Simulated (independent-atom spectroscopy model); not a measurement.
**Simulated characterisation of CaPHO₄**

Density 2.947 g/cm³ (from a DFT-relaxed cell); formula mass 136 g/mol; mass fractions Ca 29.5 %, P 22.8 %, H 0.7 %, O 47.0 %.

**Core-loss edges.** Calculated core-loss signals from Born partial cross sections, each subshell integrated from its own tabulated edge; fine structure, white lines and giant resonances are missing. The tabulated P 2p energy lies about 5 eV above that of elemental phosphorus, near the values of phosphates. Listed are K, p, d and f edges from 35 to 3200 eV; where a pair is split by more than 0.35 of the window only the lower edge is given, and overlap of windows is ignored.

Conditions: 80 keV beam, collection semi-angle 10 mrad, window 200 eV.

```
edge (eV)  assignment  relative intensity  cross section (b)
      135      P L2,3               100.0             100000
      346     Ca L2,3                18.7              18800
      532         O K                 8.4               2120
     2146         P K               0.033               32.8
```

**Photon attenuation.** Mixture-rule values, computed from tabulated elemental coefficients (Elam et al. 2002): photoabsorption, coherent and incoherent scattering.

| hν (keV) | μ/ρ (cm²/g) | half-value layer (mm) | photo (%) | coherent (%) | incoherent (%) |
| --- | --- | --- | --- | --- | --- |
| 2.93 | 463.3 | 0.00508 | 99.6 | 0.3 | 0.0 |
| 8.048 | 72.55 | 0.0324 | 98.9 | 0.9 | 0.1 |
| 15 | 12.46 | 0.189 | 96.3 | 2.6 | 1.1 |
| 17.2 | 8.423 | 0.279 | 95.2 | 3.2 | 1.7 |
| 30 | 1.769 | 1.33 | 84.8 | 6.5 | 8.7 |
| 60.7 | 0.3583 | 6.56 | 47.0 | 10.0 | 43.0 |
| 100 | 0.1933 | 12.2 | 18.0 | 7.5 | 74.5 |
| 122.1 | 0.1667 | 14.1 | 11.1 | 6.0 | 82.9 |
| 140.5 | 0.1532 | 15.4 | 7.8 | 5.0 | 87.2 |
| 150 | 0.1479 | 15.9 | 6.6 | 4.6 | 88.9 |

**Photoelectron survey.** Simulated survey. Each area is atoms × Dirac-Hartree-Slater cross section × dipole angular factor (unpolarised light) × TPP-2M mean free path, with flat transmission and tabulated elemental binding energies, so there are no chemical shifts. The TPP-2M gap parameter is set to 0, which shortens the paths if the solid is an insulator. The tabulated P 2p energy lies about 5 eV above that of elemental phosphorus, near the values of phosphates. At this photon energy non-dipole terms are ignored and TPP-2M is extrapolated. Listed are full shells bound by more than 14 eV, with kinetic energy above 150 eV and area above 1 % of the strongest (a doublet is listed only if both partners pass the cuts on binding and kinetic energy, and then whole if its stronger partner passes 1 %); Auger lines and the 2s levels of N, O and F are left out, and shallow levels are bands in real solids.

Conditions: photon energy 5414.7 eV, 90° between source and analyser.

Peaks as binding energy (eV) (assignment, relative intensity): 44.3 (Ca 3s, 2.6), 189.3 (P 2s, 6.9), 346.2 (Ca 2p3/2, 5.5), 349.7 (Ca 2p1/2, 2.9), 438.4 (Ca 2s, 18.8), 532.0 (O 1s, 35.6), 2145.5 (P 1s, 74.7), 4038.5 (Ca 1s, 100.0).

**X-ray optical constants.** With n = 1 − δ + iβ, δ and β are computed by summing Henke factors over the formula unit; they are rough near edges. The attenuation length counts photoabsorption alone, and no critical angle is given where β exceeds 0.3 δ.

| hν (eV) | δ | β | attenuation length (μm) | critical angle (°) |
| --- | --- | --- | --- | --- |
| 65.3 | 7.727e-02 | 3.299e-02 | 0.0458 | – |
| 222 | 8.123e-03 | 2.869e-03 | 0.155 | – |
| 392.4 | 2.707e-03 | 1.212e-03 | 0.207 | – |
| 524.9 | 1.501e-03 | 5.234e-04 | 0.359 | – |
| 1253.6 | 3.889e-04 | 5.180e-05 | 1.52 | 1.60 |
| 1350 | 3.348e-04 | 3.954e-05 | 1.85 | 1.48 |
| 1486.7 | 2.752e-04 | 2.779e-05 | 2.39 | 1.34 |
| 3570 | 4.713e-05 | 2.243e-06 | 12.3 | 0.556 |
| 4510.8 | 2.984e-05 | 2.301e-06 | 9.51 | 0.443 |
| 8047.8 | 9.565e-06 | 2.615e-07 | 46.9 | 0.251 |

The total electron density is 0.887 per Å³.
